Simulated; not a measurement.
Data:

ZnO:
Space group Fm-3m (No. 225); a = b = c = 4.2674 Å, α = β = γ = 90.00°

```csv
atom,site,symmetry,x,y,z
Zn,4b,m-3m,0.5000,0.5000,0.5000
O,4a,m-3m,0.0000,0.0000,0.0000
```
(The calculation used a cell of 2 atoms; values per cell refer to that cell.)

This is the r²SCAN-relaxed structure.

All from DFT-r²SCAN with PAW potentials, unless another level is named. Predict the Poisson's ratio.

0.33.

And the elastic constants (relaxed ions, GPa)?

C11 = 262, C12 = 159, C44 = 95.4.

This is a known high-pressure phase of the composition, computed here at zero pressure and temperature. Symmetry was held in the r²SCAN relaxation; whether a distortion lowers the energy is not shown.

Potentials: the later of the program's two PAW sets.
